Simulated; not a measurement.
Task: Each is relaxed and computed with PBE in a plane-wave PAW code. Which is the only one with a gap?
A. SiW2, P4/nmm (W on 2a, W on 2c, Si on 2c)
B. WS2, P6_3/mmc (W on 2c, S on 4f)
C. GeW2, P4/nmm (W on 2a, W on 2c, Ge on 2c)
D. WC, NiAs type

Result: B, WS2, P6_3/mmc (W on 2c, S on 4f). WS2: gap 1.63 eV (indirect); GeW2: metal; SiW2: metal; WC: metal. Constructed cells (a structure type filled with these elements, in neither database checked): GeW2, P4/nmm (W on 2a, W on 2c, Ge on 2c); SiW2, P4/nmm (W on 2a, W on 2c, Si on 2c); WC, NiAs type. Not the usual ambient phase: WC, NiAs type. Relaxed far from the usual cell of the phase: WS2, P6_3/mmc (W on 2c, S on 4f). Weakly bound layers, chains or molecules computed without a dispersion correction, so cells and soft constants are ill determined: WS2, P6_3/mmc (W on 2c, S on 4f). All cells were relaxed under the symmetry of their starts (and spin orders); stability against distortions was not tested throughout. Rows with no word on spin ran without spin polarisation. Scalar-relativistic: spin–orbit coupling is off unless named, which matters more the heavier the elements.

Potentials: the later of the program's two PAW sets.
